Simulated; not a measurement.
Li:
```xyz
2
Lattice="3.0918 0.0000 0.0000 -1.5459 2.6776 0.0000 0.0000 0.0000 5.0626" Properties=species:S:1:pos:R:3 pbc="T T T"
Li     0.0000     1.7851     1.2656
Li     1.5459     0.8925     3.7969
```

Relaxed with r²SCAN.

Q: Decompose the optical modes at the zone centre into irreducible representations, and say which are infrared and Raman allowed.

A: Point group 6/mmm: Γ_opt = B1g + E2g. Infrared: none. Raman: E2g.

Q: Assign frequencies (DFPT, r²SCAN (plane waves, PAW)).

A: E2g 119, B1g 322 cm⁻¹.

Subscripts of B labels follow the axes of the standard setting.

Space group P6_3/mmc (hcp (Mg type)). The first step of the workflow began from a Materials Project structure, measured or hypothetical; the Crystallography Open Database files this formula in space group No. 194, but the cells were not matched. It is not the phase usual at ambient conditions (space group No. 229). Symmetry was held in the r²SCAN relaxation; of distortions, only those at the zone centre were tested. As this level gives no gap, phonon frequencies hold no LO–TO term and depend on the k-mesh and smearing (Fermi–Dirac, 0.1 eV here).

Potentials: the earlier of the program's two PAW sets.
